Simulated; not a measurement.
With the unnamed program at the r²SCAN level (PAW), CoGe in the monoclinic phase (C2/m; Pearson symbol mS16) relaxes to a = 11.608 Å, b = 3.716 Å, c = 4.872 Å, β = 99.3°. Its formation energy from the elements is -0.049 eV/atom, with no fitted shifts.

Electronic character: metallic (no gap).

Bader charges are Co -0.18 to -0.14, Ge +0.13 to +0.20 e.

The workflow started from a Materials Project entry (that database holds measured and hypothetical structures alike); the Crystallography Open Database copy checked does not list it. Its standing as an ambient phase is unchecked. Symmetry was held in the r²SCAN relaxation; its stability against distortions is not shown here. No spin polarisation was allowed. The references are the lowest solids computed at this level, not always the standard phases. Spin–orbit coupling is left out wherever it is not named.

Potentials: the later of the program's two PAW sets.
